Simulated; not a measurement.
An input:

Input:
```yaml
crystal:
  lattice:
    - [5.0426634609, 0.0, 0.0]
    - [-2.5213317305, 4.3670746599, 0.0]
    - [0.0, 0.0, 3.1489498292]
  atoms:
    - { symbol: Zr, position: [0.0, 0.0, 0.0] }
    - { symbol: Zr, position: [0.3333333333, 0.6666666667, 0.5] }
    - { symbol: Zr, position: [0.6666666667, 0.3333333333, 0.5] }
kpoints:
  mp_grid: { grid: [9, 9, 13] }
  band_path:
    path:
      - [[0.0, 0.0, 0.0], [0.5, 0.0, 0.0], [0.3333333333, 0.3333333333, 0.0], [0.0, 0.0, 0.0], [0.0, 0.0, 0.5], [0.5, 0.0, 0.5], [0.3333333333, 0.3333333333, 0.5], [0.0, 0.0, 0.5]]  # Γ-M-K-Γ-A-L-H-A
      - [[0.5, 0.0, 0.5], [0.5, 0.0, 0.0]]  # L-M
      - [[0.3333333333, 0.3333333333, 0.5], [0.3333333333, 0.3333333333, 0.0]]  # H-K
    npoints: 12
basis: { xc_grid: 2 }
hamiltonian:
  xc: pbe
  pseudopotentials: { paw: { folder: ./paw }, kind: paw }
scf:
  n_extra_bands: 8
  convergence: { dr2_threshold: 0.0000000001 }
  occupations: { method: gaussian, width: 0.1 }
checkpoint: { write: metal.run }
output:
  forces: true
  stress: true
  eigenvalues: true
  cutoff_correction: 700 eV
  dos:
    e_range: [-15.0, 12.0]
    de: 0.05
    nscf_kmesh: { grid: [14, 14, 20] }
    projected: { site_lists: { cell: [Zr] } }
```

### Question
How many symmetry operations and irreducible k-points will the run report?

### Answer
24 operations, 84 of 1053 k-points.

### Question
With a cutoff of 420 eV, how many plane waves at Γ?

### Answer
1349.

It took around 27 core-seconds (rough) on shared server cores.

Space group P6/mmm. This is a known high-pressure phase of the composition, computed here at zero pressure and temperature. The PBE relaxation kept the symmetry of its start; whether a distortion lowers the energy is not shown. The run is not spin-polarised.

Potentials: the earlier of the program's two PAW sets.

The program is a plane-wave DFT code.
